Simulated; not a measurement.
CsGeI₃:
```
CsGeI3
1.0
    4.21774     2.43511     3.58894
   -4.21774     2.43511     3.58894
    0.00000    -4.87022     3.58894
I Cs Ge
3 1 1
Direct
  0.50603   0.99734   0.50603
  0.50603   0.50603   0.99734
  0.99734   0.50603   0.50603
  0.00991   0.00991   0.00991
  0.54271   0.54271   0.54271
```

Relaxed with r²SCAN. Special points in fractions of this cell's reciprocal vectors: Γ (0.000, 0.000, 0.000); T (0.500, 0.500, 0.500); H2 (0.526, 0.474, 0.500); H0 (0.500, -0.474, 0.474); L (0.500, 0.000, 0.000); S0 (0.487, -0.487, 0.000); S2 (0.513, 0.000, 0.487); F (0.500, 0.000, 0.500).

List the band energies nearest the valence-band maximum at these points for plane-wave PAW r²SCAN.

In eV from the valence-band maximum; about four levels below and three above (degenerate sets whole), none deeper than 8.9 eV; points with the same levels are listed once.

| k | below | above |
|---|---|---|
| Γ | -1.82 -1.69 -1.69 -1.67 | 3.42 3.71 3.97 3.97 |
| T | -1.24 -1.23 -1.23 0.00 | 1.10 1.46 1.46 |
| H2 | -1.25 -1.24 -1.23 -0.03 | 1.11 1.48 1.52 |
| L | -2.08 -1.96 -1.81 -1.25 | 1.91 4.27 5.01 |
| S0 | -2.19 -2.13 -1.25 -0.61 | 1.54 1.84 4.75 |
| F | -2.19 -2.13 -1.25 -0.60 | 1.53 1.83 4.75 |

Space group R3m. The workflow started from an entry of the Crystallography Open Database (COD, 293 K). Whether it is the stable phase at ambient conditions was not checked. The r²SCAN relaxation kept the symmetry of its start; whether a distortion lowers the energy is not shown. Spin–orbit coupling is left out wherever it is not named.

Potentials: the later of the program's two PAW sets.
